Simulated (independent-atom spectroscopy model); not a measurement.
Simulated ion backscattering from a thin film (Rutherford cross sections with L'Ecuyer screening, mean atomic weights, no energy loss or resonances); ideal resolution, and atoms about as light as the ion give no peak. Conditions: 0.3 MeV ¹H ions, scattering angle 120°.

Question: Which composition gives this spectrum?

| energy (keV) | relative intensity |
| --- | --- |
| 273.0 | 27.9 |
| 284.9 | 10.6 |
| 286.1 | 22.8 |
| 292.5 | 100.0 |

In this model the signal per atom, relative to the largest, is 0.105 for the peak at 273.0, 0.319 for the peak at 284.9, 0.342 for the peak at 286.1, 1.00 for the peak at 292.5.

A. Cu₂NiSnS₄
B. Cu₂NiSn₃S₈
C. Cu₂Ni₂SnS₇
D. CuNi₃Sn₂S₈

Answer: B. Assignments: 273.0 S, 284.9 Ni, 286.1 Cu, 292.5 Sn. Intensity over signal per atom gives S 27.9/0.105 ≈ 270, Ni 10.6/0.319 ≈ 33, Cu 22.8/0.342 ≈ 67, Sn 100.0/1.00 ≈ 100, in the ratio 8 : 1 : 2 : 3.
